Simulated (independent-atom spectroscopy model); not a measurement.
**X-ray reflectivity of Cu / Si₃N₄ / C / LiF / SiC**

Model calculation of the specular X-ray reflectivity by Parratt recursion with Névot-Croce roughness and Henke factors; no beam divergence or background; θ is the grazing angle of incidence, not 2θ. Photon energy 6930.3 eV; layers from the top.

| layer | density (g/cm³) | thickness (nm) | roughness of its top (nm) |
| --- | --- | --- | --- |
| Cu | 8.2 | 17.5 | 0.42 |
| Si₃N₄ | 3.17 | 5.28 | 0.6 |
| C | 1.92 | 22.9 | 0.36 |
| LiF | 2.52 | 16.2 | 0.81 |
| SiC | 3.21 | substrate | 0.94 |

(θ (°), log₁₀ R): (0.070, 0.00), (0.090, -0.01), (0.110, -0.01), (0.130, -0.01), (0.150, -0.01), (0.170, -0.01), (0.190, -0.01), (0.210, -0.01), (0.230, -0.02), (0.250, -0.02), (0.270, -0.02), (0.290, -0.02), (0.310, -0.02), (0.330, -0.03), (0.350, -0.03), (0.370, -0.04), (0.390, -0.05), (0.410, -0.07), (0.430, -0.11), (0.450, -0.17), (0.470, -0.29), (0.490, -0.54), (0.510, -1.03), (0.530, -1.44), (0.550, -1.54), (0.570, -1.31), (0.590, -1.17), (0.610, -1.22), (0.630, -1.30), (0.650, -1.31), (0.670, -1.40), (0.690, -1.67), (0.710, -2.06), (0.730, -2.25), (0.750, -2.42), (0.770, -2.55), (0.790, -2.21), (0.810, -1.97), (0.830, -1.91), (0.850, -1.89)

The reflectivity stays below one half from 0.49° on. Away from its ends the grid shows 2 minima deeper than 0.02 in log₁₀ R, and log₁₀ R is -1.9 at 0.85°.
